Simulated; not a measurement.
## Relaxing a structure of FeNi

The start is a generated cell, FeNi built in the AFLOW prototype AB_cF16_227_a_b (B32, as in NaTl). The cell and all atomic positions are relaxed at zero pressure with PBEsol (plane waves to 420 eV, PAW, scalar-relativistic). The first steps use a coarse 10×10×10 k-mesh.

Starting cell:
```
FeNi
1.0
    0.00000     2.82263     2.82263
    2.82263     0.00000     2.82263
    2.82263     2.82263     0.00000
Fe Ni
2 2
Cartesian
  4.23395   4.23395   4.23395
  2.82263   2.82263   2.82263
  0.00000   0.00000   0.00000
  1.41132   1.41132   1.41132
```
Spin-polarised start, with parallel moments on Fe, Ni.

Energy released: 0.01 eV/atom
Volume change: -3.4 %, from 11.24 to 10.86 Å³/atom
Shortest distances (start → end): The closest pairs of elements (up to four, under 3.6 Å), start → end: Fe–Fe 2.44 → 2.42 Å; Fe–Ni 2.44 → 2.42 Å; Ni–Ni 2.44 → 2.42 Å
Band gap at the end: zero (metallic)
Moments at the end: net 1.59 μB/atom, ferromagnetic
Optimiser moves: 5

Final structure:

```cif
data_Fe8Ni8
_chemical_formula_sum 'Fe8 Ni8'
_space_group_name_H-M_alt 'Fd-3m :1'
_space_group_IT_number 227
_space_group_name_Hall 'F 4d 2 3 -1d'
_cell_length_a 5.58079
_cell_length_b 5.58079
_cell_length_c 5.58079
_cell_angle_alpha 90.000
_cell_angle_beta 90.000
_cell_angle_gamma 90.000
loop_
_atom_site_label
_atom_site_type_symbol
_atom_site_symmetry_multiplicity
_atom_site_Wyckoff_symbol
_atom_site_fract_x
_atom_site_fract_y
_atom_site_fract_z
_atom_site_occupancy
Fe1 Fe 8 a 0.00000 0.00000 0.00000 1
Ni1 Ni 8 b 0.50000 0.50000 0.50000 1
```
(The calculation used a cell of 4 atoms; values per cell refer to that cell.)

Final values are on a 14×14×14 k-mesh of the relaxed cell. Spin state reached: ferromagnetic (net 1.59 μB/atom), from parallel starting moments; other spin orders were not run from this start.

The run could not lose the symmetry of its start: the end is stationary, and may be a saddle point rather than a minimum.

All atoms sit on sites fixed by symmetry, so only the cell could relax.

The relaxed structure here is a generated cell of FeNi: the first start was made by placing the elements on the sites of a structure type, and the end was not matched to a known phase here, so it may be hypothetical.
